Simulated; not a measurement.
Data:

Relaxed K2HgO2 (space group I4/mmm):

```xyz
5
Lattice="-1.9451 1.9451 6.9324 1.9451 -1.9451 6.9324 1.9451 1.9451 -6.9324" Properties=species:S:1:pos:R:3 pbc="T T T"
K      0.0000     0.0000     9.2823
K      0.0000     0.0000     4.5826
Hg     0.0000     0.0000     0.0000
O      0.0000     0.0000    11.9033
O      0.0000     0.0000     1.9616
```

Scan: atom 5 (O, nearest neighbour Hg at 1.962 Å; its periodic images, 3.89 Å or more away, move with it) is displaced along Cartesian z, direction (0.000, 0.000, 1.000) in Cartesian axes, by s. The other atoms stay.

Level of theory: PBEsol (plane waves to 420 eV, PAW, scalar-relativistic). k mesh 10×10×10 (Γ-centred), Fermi-Dirac smearing 0.05 eV. E stands for the smeared free energy. K2HgO2 was relaxed with its symmetry unable to fall. Spin-orbit coupling is left out, though Hg is heavy. The zero of ΔE is the undisplaced structure.

The scan covers s from -0.200 to 0.200 Å in 11 points.

Problem. Is this a single well or a double well?

Solution. A single well with its minimum at or next to zero displacement.

Problem. Is the energy the same for displacements of ±0.200 Å, and if not, which side lies higher?

Solution. Not even: the negative side lies higher at ±0.200 Å. With its periodic images moving along, the atom's site symmetry in this cell is 4mm.

Problem. What is the energy change at s = 0.200 Å?

Solution. 312 meV/cell.

Problem. What force acts on the atom along the line at s = -0.200 Å?

Solution. 6.99 eV/Å.

Problem. What is the force constant k = d²E/ds² of this move at s = 0?

Solution. 20.9 eV/Å².

(For displaced atoms, the force is minus the slope of the energy, and its curvature is a force constant, which sets phonon frequencies.)
